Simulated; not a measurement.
BaSe:
```
CELL_PARAMETERS angstrom
      0.00000     3.32353     3.32353
      3.32353     0.00000     3.32353
      3.32353     3.32353     0.00000
ATOMIC_POSITIONS crystal
  Ba 0.00000 0.00000 0.00000
  Se 0.50000 0.50000 0.50000
```

Relaxed with r²SCAN.

Task: Give the Bader charges and basin volumes of the independent atoms, the unnamed program at the r²SCAN level (PAW).

Result: 

| atom | Bader charge (e) | Bader volume (Å³) |
|---|---|---|
| Ba1 | +1.45 | 28.9 |
| Se2 | -1.45 | 44.6 |

Space group Fm-3m (rock salt). Symmetry was held in the r²SCAN relaxation. Scalar-relativistic: spin–orbit coupling is off unless named, which matters more the heavier the elements.

Potentials: the later of the program's two PAW sets.
